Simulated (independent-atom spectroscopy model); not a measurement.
Calculated for a thin film: kinematic factor at the mean atomic weight, Rutherford cross section in the laboratory frame with L'Ecuyer screening, area = atoms × cross section. Energy loss, isotope splitting and nuclear resonances are left out, resolution is ideal, and atoms about as light as the ion give no peak. Conditions: 2 MeV ⁴He ions, scattering angle 120°.

Problem. Every element of the compound shows at least one peak. Which elements are present, and in what ratio?

```
energy (keV)  relative intensity
        1612               100.0
        1655                41.5
```

In this model the signal per atom, relative to the largest, is 0.803 for the peak at 1612, 1.00 for the peak at 1655.

Solution. Fe₃Cu. Assignments: 1612 Fe, 1655 Cu. Intensity over signal per atom gives Fe 100.0/0.803 ≈ 120, Cu 41.5/1.00 ≈ 41, in the ratio 3 : 1.
